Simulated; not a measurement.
Phonons of Al (space group P6_3/mmc) at Γ, M = (0.5, 0.0, 0.0), A = (0.0, 0.0, 0.5), L = (0.5, 0.0, 0.5).

Al (space group P6_3/mmc)

```yaml
crystal:
  lattice:
    - [2.80615, 0.00000, 0.00000]
    - [-1.40308, 2.43020, 0.00000]
    - [0.00000, 0.00000, 9.30467]
  atoms:
    - { symbol: Al, position: [0.00000, 0.00000, 0.00000] }
    - { symbol: Al, position: [0.00000, 0.00000, 0.50000] }
    - { symbol: Al, position: [0.33333, 0.66667, 0.25000] }
    - { symbol: Al, position: [0.66667, 0.33333, 0.75000] }
```

Method: LDA (plane waves to 420 eV, PAW, scalar-relativistic). DFPT wavenumbers on a 20×20×6 k mesh, in cm⁻¹ and rounded to 5; i marks imaginary ones, q is in fractions of the reciprocal vectors of the cell shown, and the three acoustic modes at Γ are left out. The program warned that its band solver left a few bands short of their tolerance. Al was relaxed with its symmetry unable to fall. This structure of Al comes from the Materials Project and wasn't matched to a measured cell, so whether it has been observed is unchecked; the measured ambient cells at hand have space group No. 225.

| q | wavenumbers (cm⁻¹) |
|---|---|
| Γ | 80 (×2), 110 (×2), 145 (×2), 220, 225, 325 |
| M = (0.5, 0.0, 0.0) | 145, 150, 175, 175, 180, 195, 220, 220, 300, 300, 325, 330 |
| A = (0.0, 0.0, 0.5) | 50 (×4), 120 (×2), 130 (×4), 285 (×2) |
| L = (0.5, 0.0, 0.5) | 155 (×2), 170 (×2), 195 (×2), 215 (×2), 305 (×2), 325 (×2) |

The structure shows no imaginary mode at these points (lowest 50 cm⁻¹ at A = (0.0, 0.0, 0.5)); other wave vectors were not tested.

Highest mode: 330 cm⁻¹ at M = (0.5, 0.0, 0.0).
